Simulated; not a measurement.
An input:

```yaml
crystal:
  lattice:
    - [-1.8035340985, 2.1958553262, 1.610336497]
    - [2.1958553262, -1.8035340985, 1.610336497]
    - [3.6603656907, 3.6603656907, -0.8917994499]
  atoms:
    - { symbol: Zr, position: [0.042023322, 0.957976678, 1.0] }
    - { symbol: Zr, position: [0.707976678, 0.292023322, 0.5] }
hamiltonian:
  xc: pbesol
  pseudopotentials:
    kind: paw
    paw:
      Zr: "pseudopotentials/Zr.paw"
basis:
  ecutwfc: 420
  fft_grid_basis: typed
kpoints:
  mp_grid: { grid: [13, 13, 7], shift: [0, 0, 0] }
magnetization:
  spin_polarized: false
scf:
  occupations: { method: fermi_dirac, width: 0.1 }
  lower_state_search: "off"
output:
  stress: true
  write_density: true
  write_potential: true
  elf: true
  volumetric_format: npy
```

Terminal output

```
Warning: 4 symmetry operations that the atoms keep within the bar at which the run's group was sought (crystal.symmetry.tolerance 1.0e-5, or twice it) were not taken beside the 4 unitary ones that the detection took (of a slab, those that keep its plane). If the more symmetric cell is meant, write the vectors of crystal.lattice to more decimals, or, with the positions in fractional coordinates, give it by lengths and angles (which lays the cell in the standard orientation, to which the deck's other Cartesian keys then refer), with the lengths that are meant to be equal typed equal, the angles likewise, and each angle that the symmetry fixes typed at its exact value (of a frozen-density pass: in the run whose state it reads). The detection then takes those 4 too, where the atoms keep them as a group. The lattice (crystal.lattice as typed, or as saved on a frozen-density pass laid at its state's geometry) misses each of them by more than the tolerance, the farthest off changing a squared length by the fraction 1.4e-5. The run does not impose them: its cell is that one, or, where this deck is also told that its lattice was moved onto its group, that cell laid onto the operations that were taken. If the cell is strained on purpose, what lies past the tolerance is rightly left out.
Warning: the record states the generating functional pbe (its physics header spells it `PBE`), which answers neither for hamiltonian.xc's functional nor for the pbesol family's — results may be inconsistent (PPs are generated against a specific XC)
Engine: dft, x86_64-unknown-linux-gnu
Pseudopotentials: kind: paw
Pseudopotential: Zr, paw, valence charge 12, recommended cutoff 420 eV (normal) 
Functional definition: PBEsol
  exchange = pbesol_x
  correlation = pbesol_c
Crystal: 2 atoms, lattice volume = 48.547 Å³
Basis set: ecut = 420 eV, 965 PW (Γ)
Bands: 16, of which v1, the nominal top of the filled ones, is band 12 counted from 1 (11 counted from 0)
Symmetry: 4 space group operations
k-points: 322 of 1183
Non-local potential: Zr, projectors of the file, l = 0: 3, l = 1: 2, l = 2: 2, l = 3: 2
PAW form: soft (Blöchl's): semilocal exchange-correlation on the pseudo side does not see the compensation charge
PAW frozen core: Zr, regenerated for the run's functional, and the local potential with it (the file was generated under x = pbe(κ = 0.804, μ = 0.2195149727645171), c = pbe(β = 0.06672455060314922))
PAW one-centre angular grid: Zr, 590 points (default); XC on 64 Gauss nodes
Initial density: superposition of atomic densities (neutral atoms: chi_scale 0, normalization atom), corrected by the library's trained network
Initial wavefunctions: pseudopotential atomic-orbital guess
Functional: x = pbesol(κ = 0.804, μ = 0.12345679012345678), c = pbesol(β = 0.046)
SCF iter   1: F=—  HF=-8257.227049 eV  |F-HF|=—  |Δ(HF+E_count)|=         —  Δρ=3.27e-3  dr2=2.41e-3  ethr=1.77e-3  ⟨swp⟩=4.7  Hψ=21783  notcnv=0
SCF iter   2: F=—  HF=-8257.225479 eV  |F-HF|=—  |Δ(HF+E_count)|=   1.57e-3  Δρ=1.90e-3  dr2=8.45e-4  ethr=1.00e-5  ⟨swp⟩=2.9  Hψ=11357  notcnv=0
SCF iter   3: F=—  HF=-8257.225497 eV  |F-HF|=—  |Δ(HF+E_count)|=   1.80e-5  Δρ=2.37e-4  dr2=2.07e-5  ethr=3.52e-6  ⟨swp⟩=2.5  Hψ=7930  notcnv=0
SCF iter   4: F=—  HF=-8257.225492 eV  |F-HF|=—  |Δ(HF+E_count)|=   5.13e-6  Δρ=8.76e-5  dr2=3.01e-6  ethr=8.62e-8  ⟨swp⟩=2.2  Hψ=8656  notcnv=0
iter 5 did not close the SCF: its close was put off for the readings that it lacked (scf_convergence_deferred on its scf_iter line)
SCF iter   5: F=-8257.225491 eV  HF=-8257.225491 eV  |F-HF|=5.22e-8  |Δ(HF+E_count)|=   9.37e-7  Δρ=1.28e-5  dr2=9.75e-8  ethr=1.25e-8  ⟨swp⟩=3.0  Hψ=9427  notcnv=0
SCF iter   6: F=-8257.225491 eV  HF=-8257.225491 eV  |F-HF|=1.57e-9  |Δ(HF+E_count)|=   2.86e-8  Δρ=2.78e-6  dr2=2.95e-9  ethr=4.06e-10  ⟨swp⟩=5.0  Hψ=30029  notcnv=0
SCF 1 converged in 6 iterations: F = -8257.225491 eV  dr2 = 2.95e-9
SCF converged after 6 iterations
Free energy (F): -8257.225491 eV
Harris-Foulkes:  -8257.225491 eV  (|F-HF|=1.57e-9)
Internal energy: -8257.151610 eV  (E = F + TS)
E sigma→0 (E₀):  -8257.188550 eV
Entropy (-TS):   -0.073881 eV (-36.941 meV/atom)
Fermi energy:    13.182265 eV
--- Per-component energies (eV) ---
  E_band       = -212.445809
  E_kinetic    = 662.388435
  E_local      = -1295.386834  (includes V_loc(G=0)·N_el)
  E_nonlocal   = 164.198336
  E_hartree    = 399.092550
  E_xc         = -319.215915
  E_vxc        = -378.418302  (∫ρ·V_xc dr)
  E_paw        = -5800.289797  (= ΣΔE_a)
  E_vpaw       = -163.411159  (= ΣTr[D̂ρ^β])
  E_aug_tail   = 0.000046  (compensation charges beyond the density's cutoff)
  E_ewald      = -2068.269871
  E_core_change = 0.331441  (= ΣΔE_core)
  E_smearing   = -0.073881  (= −TS)
  E_closure    = 0.000000  (closes the sum)
  Σ components = -8257.225491   (vs F -8257.225491, Δ=0.00e0)
--- Stress (GPa, compression-positive) ---
       -6.761749      -0.199253       0.045858
       -0.199253      -6.761749       0.045858
        0.045858       0.045858      -6.596687
  P = ⅓ Tr σ = -6.7067 GPa (-67.067 kbar)
--- Band table (eV; the first three rows and the last of 322) ---
  k-point 0: bands = ["-35.5948", "-35.4683", "-14.0683", "-13.3040", "-13.3019", "-13.1954", "-13.1829", "-13.1828", "7.6201", "10.2739", "14.0663", "14.0832", "14.1274", "14.1753", "14.7057", "14.7113"]
  k-point 1: bands = ["-35.5886", "-35.4747", "-14.0275", "-13.2980", "-13.2960", "-13.2414", "-13.1889", "-13.1888", "7.7810", "10.2443", "13.8953", "13.9924", "14.0061", "14.0079", "14.5927", "14.5980"]
  k-point 2: bands = ["-35.5712", "-35.4924", "-13.9121", "-13.3686", "-13.2813", "-13.2796", "-13.2058", "-13.2054", "8.2368", "10.0687", "13.3904", "13.6965", "13.9053", "13.9180", "14.3390", "14.3446"]
  k-point 321: bands = ["-35.4635", "-35.4536", "-13.9936", "-13.9551", "-13.4482", "-13.4095", "-13.3876", "-13.3639", "10.3515", "10.6096", "12.0851", "12.3260", "14.4239", "14.8438", "14.9684", "15.8015"]
```

Command:

```sh
dft run input.yaml --threads 2 --pin off --max-ram 5120MiB --backend cpu --events-out ev --progress --plain --runs-dir out
```

On 2 threads of AMD EPYC 7R43 64-Core Processor (Zen 3) (shared host) this took about 14 s of wall time and 26 s of CPU time.
